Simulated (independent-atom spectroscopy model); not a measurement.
# X-ray reflectivity of SnO₂ / InSb / Si

Model calculation of the specular X-ray reflectivity by Parratt recursion with Névot-Croce roughness and Henke factors; no beam divergence or background; θ is the grazing angle of incidence, not 2θ. Photon energy 10000 eV; layers from the top.

```
layer  density (g/cm³)  thickness (nm)  roughness of its top (nm)
 SnO₂             6.23            54.4                        0.3
 InSb              5.7            54.3                       0.39
   Si             2.33       substrate                       0.62
```

(θ (°), log₁₀ R): (0.060, -0.01), (0.070, -0.01), (0.080, -0.02), (0.090, -0.02), (0.100, -0.02), (0.110, -0.02), (0.120, -0.02), (0.130, -0.03), (0.140, -0.03), (0.150, -0.03), (0.160, -0.04), (0.170, -0.04), (0.180, -0.04), (0.190, -0.05), (0.200, -0.05), (0.210, -0.06), (0.220, -0.07), (0.230, -0.08), (0.240, -0.09), (0.250, -0.11), (0.260, -0.15), (0.270, -0.24), (0.280, -0.45), (0.290, -0.59), (0.300, -0.80), (0.310, -0.92), (0.320, -0.94), (0.330, -1.19), (0.340, -1.19), (0.350, -1.30), (0.360, -1.26), (0.370, -1.52), (0.380, -1.52), (0.390, -1.55), (0.400, -1.61), (0.410, -1.58), (0.420, -1.91), (0.430, -1.78), (0.440, -1.82), (0.450, -1.91)

The reflectivity stays below one half from 0.28° on. Away from its ends the grid shows 3 minima deeper than 0.02 in log₁₀ R, and log₁₀ R is -1.9 at 0.45°. Above the critical angle this step would barely resolve the fastest fringes.
